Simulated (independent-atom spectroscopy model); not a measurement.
# X-ray reflectivity of AlN / MoS₂ / WS₂ / SiO₂

Simulated: specular X-ray reflectivity by Parratt recursion with Névot-Croce roughness and Henke factors; no beam divergence or background; θ is the grazing angle of incidence, not 2θ. Photon energy 8047.8 eV; layers from the top.

| layer | density (g/cm³) | thickness (nm) | roughness of its top (nm) |
| --- | --- | --- | --- |
| AlN | 3.25 | 15.9 | 0.26 |
| MoS₂ | 4.67 | 8.13 | 0.75 |
| WS₂ | 7.47 | 19.8 | 0.97 |
| SiO₂ | 2.2 | substrate | 0.99 |

```
θ (°)  log₁₀ R
 0.07     0.00
 0.09     0.00
 0.11    -0.01
 0.13    -0.01
 0.15    -0.01
 0.17    -0.01
 0.19    -0.01
 0.21    -0.02
 0.23    -0.02
 0.25    -0.03
 0.27    -0.06
 0.29    -0.16
 0.31    -0.48
 0.33    -0.34
 0.35    -0.34
 0.37    -0.75
 0.39    -2.52
 0.41    -1.42
 0.43    -2.10
 0.45    -1.84
 0.47    -1.41
 0.49    -1.58
 0.51    -2.32
 0.53    -2.40
 0.55    -2.05
 0.57    -2.28
 0.59    -2.70
 0.61    -2.16
 0.63    -1.91
 0.65    -2.00
 0.67    -2.47
 0.69    -4.09
 0.71    -3.09
 0.73    -2.80
 0.75    -3.14
 0.77    -3.74
 0.79    -2.95
 0.81    -2.67
 0.83    -2.76
 0.85    -3.28
```

The reflectivity stays below one half from 0.31° on. Away from its ends the grid shows 7 minima deeper than 0.02 in log₁₀ R, and log₁₀ R is -3.3 at 0.85°.
